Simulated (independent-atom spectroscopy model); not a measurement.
Line intensities are computed for a thin foil, without absorption or detector efficiency. Only a fixed set of main lines is modelled (Kα, Kβ; from Sc Lℓ, Lη, Lα, Lβ1-4,6,15, Lγ1-3; from Gd Mα and Mβ, which are rough), and Siegbahn partners within 80 eV are merged at their weighted mean. Lines under 0.5 % are left out. Conditions: 300 keV beam, spectrum up to 40 keV.

Problem. Every element of the compound shows at least one peak. Which elements are present, and in what ratio?

| energy (keV) | relative intensity |
| --- | --- |
| 1.487 | 100.0 |
| 1.522 | 68.5 |
| 1.554 | 1.3 |
| 1.570 | 17.7 |
| 6.545 | 1.9 |
| 7.411 | 43.2 |
| 8.313 | 3.6 |
| 8.402 | 18.2 |
| 8.537 | 4.7 |
| 8.757 | 7.4 |
| 9.780 | 3.2 |
| 10.121 | 2.0 |

In this model the signal per atom, relative to the largest, is 0.487 for the peak at 1.487, 1.00 for the peak at 1.522.

Solution. YbAl₃. Assignments: 1.487 Al Kα1,2, 1.522 Yb Mα1,2, 1.554 Al Kβ1,3, 1.570 Yb Mβ, 6.545 Yb Lℓ, 7.411 Yb Lα1,2, 8.313 Yb Lβ4, 8.402 Yb Lβ1, 8.537 Yb Lβ3, 8.757 Yb Lβ2,15, 9.780 Yb Lγ1, 10.121 Yb Lγ2,3. Intensity over signal per atom gives Al 100.0/0.487 ≈ 210, Yb 68.5/1.00 ≈ 69, in the ratio 3 : 1.
